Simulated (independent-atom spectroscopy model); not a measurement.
Model calculation of the angle-resolved photoelectron peak ratio of a uniform film on a substrate, with effective attenuation lengths from TPP-2M inelastic mean free paths (nominal band gaps) corrected for elastic scattering by the single-scattering albedo, Dirac-Hartree-Slater cross sections, magic-angle geometry in the dipole approximation. Angles are from the surface normal. Film WSe₂ (8.87 g/cm³) on Si (2.33 g/cm³), photon energy 1486.7 eV, peaks W 4d5/2 (film) and Si 2s (substrate).

Attenuation lengths: 1.74 nm for the film peak in the film, 1.85 nm for the substrate peak in the film and 2.75 nm in the substrate.

Question: The model is R = R∞·[1 − exp(−d/(L_f cos θ))]/exp(−d/(L_s cos θ)), with L_f and L_s the lengths of the film and substrate peaks in the film, and R∞ = 1.997 the ratio of the two bulk signals. How thick is the film?

```
emission angle (°)  film/substrate ratio
                 0                  3.41
                10                  3.49
                20                  3.76
                30                  4.29
                40                  5.28
                45                  6.08
                50                  7.27
                55                  9.11
```

Answer: d = 1.8 nm. At normal emission 1 − exp(−d/L_f) = 0.645 and exp(−d/L_s) = 0.378, which gives R ≈ 3.41.
